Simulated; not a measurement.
Starting cell, YN (rock salt):

```yaml
crystal:
  lattice:
    - [0.00000, 4.89567, 4.89567]
    - [2.44784, 0.00000, 2.44784]
    - [2.44784, 2.44784, 0.00000]
  atoms:
    - { symbol: N, position: [0.00000, 0.00000, 0.00000] }
    - { symbol: N, position: [0.50000, 0.00000, 0.00000] }
    - { symbol: Y, position: [0.25000, 0.50000, 0.50000] }
    - { symbol: Y, position: [0.75000, 0.50000, 0.50000] }
```

Two-dimensional scan of atom 1 (N, nearest neighbour Y at 2.448 Å; its periodic images, 3.5 Å or more away, move with it): u runs along (0.707, 0.707, 0.000), v along (0.000, 0.000, 1.000) (Cartesian). Cell and other atoms are fixed.

These are r2SCAN (plane waves to 500 eV, PAW, scalar-relativistic) values and carry that method's errors. k mesh 9×9×9 (Γ-centred), Fermi-Dirac smearing 0.05 eV. E stands for the smeared free energy. Points where atoms come too close for the PAW data are left out (x in tables, blank in figures). YN is run without spin polarisation. YN was relaxed with its symmetry unable to fall.

Changes of ΔE (meV/cell) from the point u = 0.000 Å, v = 0.000 Å when one coordinate moves alone (two changes are said to add if the coupling is within 5 % of the smaller one, nearly so within 20 %):

| point | change |
|---|---|
| u = 0.000 Å, v = -0.405 Å | 690.1 |
| u = -0.810 Å, v = 0.000 Å | 2072.4 |
| u = -0.405 Å, v = 0.000 Å | 430.8 |
| u = 0.405 Å, v = 0.000 Å | 430.8 |
| u = 0.810 Å, v = 0.000 Å | 2072.4 |
| u = 0.000 Å, v = 0.405 Å | 690.1 |

Q: Do the two effects add at u = 0.405 Å, v = 0.405 Å? Give the computed change.

A: The sum of the single changes is 430.8 + (690.1) = 1120.9; the calculation gives 965.6, so the coupling contributes -155.3 (over 20 % of the smaller single change, not additive).

Q: What is the change at u = 0.810 Å, v = 0.405 Å, where both move, and how far is it from the sum?

A: The sum of the single changes is 2072.4 + (690.1) = 2762.5; the calculation gives 2099.0, so the coupling contributes -663.5 (over 20 % of the smaller single change, not additive).

(A displaced cell: forces are minus the slopes of the energy, force constants its curvatures, and phonons follow from these.)
